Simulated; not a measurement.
I (molecular I2 type), relaxed and computed with several functionals (plane waves, PAW).

| functional | a (Å) | c (Å) | V (Å³/atom) | gap (eV) |
|---|---|---|---|---|
| r²SCAN+D4 | … | … | … | … |
| PBEsol | 7.506 | 9.624 | 39.67 | 0.79 |
| PBE+D3(BJ) | 7.345 | 9.642 | 39.73 | 0.83 |
| LDA | 7.152 | 9.530 | 36.84 | 0.68 |
| r²SCAN | 7.742 | 9.857 | 44.21 | 1.24 |

Task: Complete the blanks.

Result: 
- r²SCAN+D4, a (Å): 7.509
- r²SCAN+D4, c (Å): 9.791
- r²SCAN+D4, V (Å³/atom): 42.18
- r²SCAN+D4, gap (eV): 1.21

Weakly bound layers, chains or molecules computed without a dispersion correction, so cells and soft constants are ill determined: I, molecular I2 type with PBEsol; I, molecular I2 type with LDA; I, molecular I2 type with r²SCAN. All cells were relaxed under the symmetry of their starts (and spin orders); stability against distortions was not tested throughout. Scalar-relativistic: spin–orbit coupling is off unless named, which matters more the heavier the elements.

Potentials: the earlier of the program's two PAW sets. The files were generated under PBE; for other functionals the program regenerates the frozen cores, and for LDA and PBEsol the local potential too.

The program is a plane-wave DFT code.
